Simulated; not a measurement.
# PaSb, relaxed from a wurtzite start to space group P6_3/mmc (read at 0.02 Å)

The computed numbers are results of PBE with spin–orbit coupling (two-component spinors) in a plane-wave PAW code at 420 eV, 8×8×6 k-mesh, Gaussian smearing of 0.05 eV; PAW files: the program's generated set soft_2.

```
CELL_PARAMETERS angstrom
5.30775 0.00000 0.00000
-2.65388 4.59665 0.00000
0.00000 0.00000 6.14256
ATOMIC_POSITIONS crystal
Pa 0.66667 0.33333 0.06260
Pa 0.33333 0.66667 0.56260
Sb 0.66667 0.33333 0.56260
Sb 0.33333 0.66667 0.06260
```

This is a trial structure: such lanthanide and actinide compounds mostly take the rock-salt structure.

Magnetic state: ferromagnetic, site spin moments Pa 0.63 μB, along [001] (Cartesian), which lowers the symmetry.

The cell is relaxed to zero pressure at this level.

Path: Γ–M–K–Γ–A–L–H–A | L–M | H–K, with Γ = (0.000, 0.000, 0.000), M = (0.500, 0.000, 0.000), K = (0.333, 0.333, 0.000), A = (0.000, 0.000, 0.500), L = (0.500, 0.000, 0.500), H = (0.333, 0.333, 0.500) in reciprocal vectors of the calculation's cell.

Q: Is it a metal or an insulator, and if it has a gap, where are the band edges on this path?

A: A metal: bands cross the Fermi level.

Bands as a text map, energy in eV from the Fermi level (dashes), each leg drawn with the same width:
```
  1.79 |    ********      **   *****    **  *******     *
  1.61 |*******************      ****  *    *******   ***
  1.43 |*******************     **  *****   ********** **
  1.25 |*************************************************
  1.07 |*************************************************
  0.89 |*************************************************
  0.71 |*************************************************
  0.54 |******************** ***  *********  ************
  0.36 |*************************************************
  0.18 |*************************************************
  0.00 |*************************************************
 -0.18 |*******     ********     *********  **********   
 -0.36 |**** ******* *****                     ****  ****
 -0.54 |*** ***     * ***                       ***      
 -0.71 |   *** *     *                           **   ** 
 -0.89 |      *******                                  **
 -1.07 |*       ****   *                                *
 -1.25 | *     *****  * *                              **
 -1.43 |  *  ****  * *  *                        **    * 
 -1.61 |   ****     **                          ***   *  
 -1.79 |***** ********** *                     ***   ** *
 -1.96 |  ************  **       *******    *************
 -2.14 |  ******** ***  *       *********   ***********  
 -2.32 |****    **** *****     ***********  ****   ******
 -2.50 |***           ****** ************** ***    **    
 -2.68 |***********   **********        ****     **     *
 -2.86 |**********************            **    ***    **
 -3.04 |  **    ******    ***              *    *      **
        Γ    M    K    Γ    A    L    H    AL     MH    K
```

Site moments are of spin, integrated over Gaussian weights of 0.5 Å, which gives about a tenth less on f atoms than spheres do. Only parallel moments were tried, so the real magnetic order may be another.

On the Pa 5f shell the spin moment is 0.79 μB and the orbital moment 1.39 μB, opposed to it, 0.60 μB net (projected on atomic orbitals, along the moments' axis).

Time and hardware: the run behind this (4 atoms in its input, 3 SCF iterations) took 7 min of wall time on 4 threads (processor not recorded). The program was a development build.
